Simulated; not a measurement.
The relaxed structure here is a generated cell of WC: the first start was made by a random draw of sites in a space group, and the end was not matched to a known phase here, so it may be hypothetical. Known forms of WC include space group No. 187.

One stationary structure of WC. Space group Pm-3m (No. 221), CsCl type. Computed with PBEsol (plane waves to 420 eV, PAW, scalar-relativistic).

```cif
data_CW
_chemical_formula_sum 'C1 W1'
_space_group_name_H-M_alt 'Pm-3m'
_space_group_IT_number 221
_space_group_name_Hall '-P 4 2 3'
_cell_length_a 2.70307
_cell_length_b 2.70307
_cell_length_c 2.70307
_cell_angle_alpha 90.000
_cell_angle_beta 90.000
_cell_angle_gamma 90.000
loop_
_atom_site_label
_atom_site_type_symbol
_atom_site_symmetry_multiplicity
_atom_site_Wyckoff_symbol
_atom_site_fract_x
_atom_site_fract_y
_atom_site_fract_z
_atom_site_occupancy
C1 C 1 b 0.50000 0.50000 0.50000 1
W1 W 1 a 0.00000 0.00000 0.00000 1
```

Volume per atom: 9.88 Å³
Band gap: zero (metallic)
Density of states at the Fermi level: about 0.33 states/eV/atom (0.05 eV Fermi–Dirac broadening, 17×17×17 k-mesh)
Shortest distances: C–W 2.34 Å; C–C 2.70 Å; W–W 2.70 Å
k-mesh: 17×17×17

Band energies at high-symmetry points (eV from the Fermi level; labels of this space group; no spin-orbit coupling), from −5 eV up to 2.6 eV:

```csv
point,energies
Γ,0.01 0.01 0.01
X,-4.23 -3.57 -3.57
M,-4.61 -4.61 -4.31 -0.13 -0.13 1.17
R,–
```

No spin polarisation in the result.

The run could not lose the symmetry of its start: the end is stationary, and may be a saddle point rather than a minimum.

All atoms sit on sites fixed by symmetry, so only the cell could relax.
